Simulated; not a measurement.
# Relaxing Si$_{3}$Ge

Theory: DFT PBE, scalar-relativistic, plane waves, PAW. Settings: 420 eV cutoff, 6×6×6 k-mesh, Gaussian smearing of 0.10 eV, no spin polarisation.

What was changed: 2 of 8 Si sites taken by Ge, cell and atoms relaxed.

Command:

```bash
dft run input.yaml --threads 1 --pin off --max-ram 2560MiB --backend cpu --events-out ev --progress --plain --runs-dir out
```

Input:

```yaml
crystal:
  lattice:
    - [5.5427374341, 0.0, 0.0]
    - [0.0, -5.5427374341, 0.0]
    - [0.0, 0.0, -5.5427374341]
  atoms:
    - { symbol: Si, position: [0.25, 0.25, 0.25] }
    - { symbol: Si, position: [0.75, 0.75, 0.25] }
    - { symbol: Ge, position: [0.75, 0.25, 0.75] }
    - { symbol: Si, position: [0.25, 0.75, 0.75] }
    - { symbol: Si, position: [0.0, 0.5, 0.5] }
    - { symbol: Si, position: [0.5, 0.0, 0.5] }
    - { symbol: Ge, position: [0.5, 0.5, 0.0] }
    - { symbol: Si, position: [0.0, 1.0, 1.0] }
basis:
  ecutwfc: 420
kpoints:
  mp_grid: { grid: [6, 6, 6] }
hamiltonian:
  xc: pbe
scf:
  occupations: { method: gaussian, width: 0.1 }
output:
  forces: true
  stress: true
  eigenvalues: true
relax:
  adjacent_minimum: "off"
  f_tol: 0.015
  max_steps: 60
  cell: { stress_tol: 0.15 }
```

F is the free energy. Steps run on the plane waves of an earlier cell, but the last one, and at times one on the way, on a freshly chosen basis, so a repeated geometry can differ a little in energy.

Steps:

| step | F − F(1) (eV) | largest force component (eV/Å) | V (Å³/atom) | P (GPa) |
| --- | --- | --- | --- | --- |
| 1 | 0.0000 | 0.287 | 21.285 | -0.37 |
| 2 | -0.0535 | 0.027 | 21.205 | -0.11 |
| 3 | -0.0541 | 0.006 | 21.185 | -0.04 |
| 4 | -0.0540 | 0.006 | 21.185 | -0.04 |

Relaxed structure:

```xyz
8
Lattice="5.5340 -0.0017 -0.0017 0.0017 -5.5340 0.0017 0.0017 0.0017 -5.5340" Properties=species:S:1:pos:R:3 pbc="T T T"
Si    1.3682   -1.3666   -1.3997
Si    4.1691   -4.1676   -1.3997
Ge    4.1701   -1.3657   -4.1335
Si    1.3699   -4.1658   -4.1328
Si    0.0179   -2.7830   -2.7500
Si    2.7510    0.0162   -2.7517
Ge    2.7500   -2.7857   -0.0178
Si    0.0197   -5.5161   -5.5492
```

It takes space group R-3m (No. 166, trigonal). Conventional cell: a = 7.829 Å, b = 7.829 Å, c = 9.579 Å, α = 90.00°, β = 90.00°, γ = 120.00°. Si (site symmetry m) is surrounded by 3 Si at 2.38 Å and 1 Ge at 2.42 Å. Ge (site symmetry 3m) is surrounded by 3 Si at 2.42 Å and 1 Ge at 2.46 Å.

The run converged. Time: 18 s on 1 thread of AMD EPYC 9R45 96-Core Processor (Zen 5) (shared host), peak memory 0.51 GiB.